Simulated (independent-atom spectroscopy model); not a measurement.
# X-ray reflectivity of SnO₂ / Bi₂Se₃ / Al / SrTiO₃

Model calculation of the specular X-ray reflectivity by Parratt recursion with Névot-Croce roughness and Henke factors; no beam divergence or background; θ is the grazing angle of incidence, not 2θ. Photon energy 8047.8 eV; layers from the top.

| layer | density (g/cm³) | thickness (nm) | roughness of its top (nm) |
| --- | --- | --- | --- |
| SnO₂ | 6.25 | 4.84 | 0.32 |
| Bi₂Se₃ | 6.39 | 46.1 | 0.92 |
| Al | 2.69 | 10.7 | 0.4 |
| SrTiO₃ | 5.12 | substrate | 0.59 |

(θ (°), log₁₀ R): (0.070, -0.02), (0.090, -0.02), (0.110, -0.03), (0.130, -0.03), (0.150, -0.04), (0.170, -0.04), (0.190, -0.05), (0.210, -0.06), (0.230, -0.07), (0.250, -0.08), (0.270, -0.10), (0.290, -0.13), (0.310, -0.19), (0.330, -0.38), (0.350, -0.58), (0.370, -0.88), (0.390, -0.88), (0.410, -1.21), (0.430, -1.17), (0.450, -1.32), (0.470, -1.46), (0.490, -1.59), (0.510, -1.55), (0.530, -1.63), (0.550, -2.03), (0.570, -1.80), (0.590, -1.73), (0.610, -2.25), (0.630, -2.22), (0.650, -1.88), (0.670, -2.16), (0.690, -2.79), (0.710, -2.21), (0.730, -2.20), (0.750, -2.70), (0.770, -2.73), (0.790, -2.47), (0.810, -2.61), (0.830, -2.84), (0.850, -2.87), (0.870, -2.89), (0.890, -2.79), (0.910, -2.83), (0.930, -3.26), (0.950, -3.13), (0.970, -2.79), (0.990, -2.96), (1.010, -3.76), (1.030, -3.12), (1.050, -2.87), (1.070, -3.21), (1.090, -3.89), (1.110, -3.17), (1.130, -3.06), (1.150, -3.46), (1.170, -3.73), (1.190, -3.36), (1.210, -3.34), (1.230, -3.52), (1.250, -3.65)

The reflectivity stays below one half from 0.33° on. Away from its ends the grid shows 11 minima deeper than 0.02 in log₁₀ R, and log₁₀ R is -3.7 at 1.25°. Above the critical angle this step would barely resolve the fastest fringes.
